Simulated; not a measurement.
With plane-wave PAW PBE, HfSiO$_{4}$ in the tetragonal phase (I4_1/amd; Hf on 4a, Si on 4b, O on 16h) relaxes to a = 6.647 Å, c = 6.015 Å. Si has 4 nearest neighbours from 1.64 Å (tetrahedral). Its formation energy from the elements is -3.12 eV/atom, with no fitted shifts.

It is gapped at this level: 5.31 eV (indirect).

The cell was relaxed with PBE under the symmetry of its start. No spin polarisation was allowed. The references are the lowest solids computed at this level, not always the standard phases (solids in place of the gases). Scalar-relativistic: spin–orbit coupling is off unless named, which matters more the heavier the elements.

Potentials: the earlier of the program's two PAW sets.
